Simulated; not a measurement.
# AuCu3-type LuAu3

Level of theory: DFT, PBE, scalar-relativistic, no spin polarisation; plane waves to 420 eV with PAW datasets, Γ-centred 8×8×8 mesh, 0.05 eV Gaussian smearing; PAW files: the program's generated set soft_2.

```
CELL_PARAMETERS angstrom
4.30509 0.00000 0.00000
0.00000 4.30509 0.00000
0.00000 0.00000 4.30509
ATOMIC_POSITIONS crystal
Lu 0.00000 0.00000 0.00000
Au 0.00000 0.50000 0.50000
Au 0.50000 0.50000 0.00000
Au 0.50000 0.00000 0.50000
```

The start was a prototype's sites filled with these elements, not a measured cell.

The run above is the reference. The same cell was run again with other input settings; several of them aren't fit for production, so the rows show the settings' effect and aren't properties of the material.

```tsv
keys changed	outcome	ΔE (meV/atom)	P (GPa)	gap on the mesh (eV)	cell moment (μB)	largest force component (eV/Å)	SCF iterations	rough core-seconds	new warnings
none (reference)	converged	0.0	0.0	metal	–	0.000	–	–	–
hamiltonian.pseudopotentials: {"kind": "nc", "accuracy": "standard"}	converged	–	-73.0	metal	–	0.000	17	13	cutoff below recommended
kpoints.mp_grid.grid: [8, 8, 8] → [5, 5, 5]; kpoints.mp_grid.shift: [0.5, 0.5, 0.5]; scf.lower_state_search: "light"	converged	15.9	0.7	metal	–	0.000	8	3	–
scf.convergence.dr2_threshold: 1e-05; accuracy: "high"; hamiltonian.hubbard: {"sites": [{"species": "Au", "l": "d", "u_eff": 2.0}], "double_counting": "amf"}	converged	–	0.0	metal	–	0.000	9	12	filled band counts differ across k points; force scf threshold loose; stress scf threshold loose
basis.ecutwfc: 420 → "500 eV"; scf.convergence.dr2_threshold: 1e-11	converged	-1.3	0.0	metal	–	0.000	11	12	–
scf.eigensolver.kind: "davidson"	converged	0.0	0.0	metal	–	0.000	7	8	–
scf.mixing.algorithm: "anderson"; scf.mixing.beta: 0.2	converged	0.0	0.0	metal	–	0.000	11	9	–
```

These changes also left energy (to 0.1 meV/atom), pressure, gap, moment and forces as in the reference: scf.mixing.preconditioner: "resta"; scf.occupations.method: "gaussian" → "methfessel_paxton"; scf.occupations.width: 0.05 → 0.025 | scf.mixing.algorithm: "broyden"; scf.mixing.beta: 0.1; scf.mixing.ndim: 16.

ΔE is the energy with the smearing extrapolated to zero. It is left out where the change alters the Hamiltonian or the spin treatment. The varied runs start from atomic densities (corrected by the program's trained start where that serves), with the default search for lower states unless a row changes it.

(1) What happens with these changes: hamiltonian.dispersion: "d4"; scf.algorithm: "direct_min"?

Answer:

(1) outcome converged, P (GPa) -4.0, gap on the mesh (eV) metal, largest force component (eV/Å) 0.000, SCF iterations 6, rough core-seconds 29.

Changing scf.eigensolver.kind only steers the path to self-consistency, so the energy stays within 0.5 meV/atom.

Other pseudopotential files need their own cutoff; where it is too low, pressure and moments show the cutoff and not the files.

The pair part of a dispersion correction pulls inward (a three-body part mostly pushes out), and in metals and ionic crystals with large ions it often overbinds.

Of the reference: Spin–orbit coupling, which matters for such heavy elements, is left out.

Hardware used for the timed runs behind this: 2 threads of Arm Neoverse V2. The hosts were shared with other jobs. The program was a development build.
